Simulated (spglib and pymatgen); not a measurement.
```cif
data_LiSe2Ti
_chemical_formula_sum 'Li1 Ti1 Se2'
_space_group_name_H-M_alt 'P-3m1'
_space_group_IT_number 164
_space_group_name_Hall '-P 3 2"'
_cell_length_a 3.67964
_cell_length_b 3.67964
_cell_length_c 6.40953
_cell_angle_alpha 90.000
_cell_angle_beta 90.000
_cell_angle_gamma 120.000
loop_
_atom_site_label
_atom_site_type_symbol
_atom_site_symmetry_multiplicity
_atom_site_Wyckoff_symbol
_atom_site_fract_x
_atom_site_fract_y
_atom_site_fract_z
_atom_site_occupancy
Li1 Li 1 b 0.00000 0.00000 0.50000 1
Ti1 Ti 1 a 0.00000 0.00000 0.00000 1
Se1 Se 2 d 0.33333 0.66667 0.23765 1
```

**Question.** Decompose the zone-centre vibrations into irreducible representations and say which are IR or Raman active.

**Answer.** Point group -3m, 4 atoms in the primitive cell, 12 modes. Γ = A1g + Eg + 3A2u + 3Eu. Acoustic: A2u + Eu. IR active: 2A2u + 2Eu. Raman active: A1g + Eg. Silent: none. (Labels as in phonopy's character tables, standard setting.)

Coordinates from mp-1206595 of the Materials Project (computed, not measured). Analysis: spglib and pymatgen, 0.01 Å.
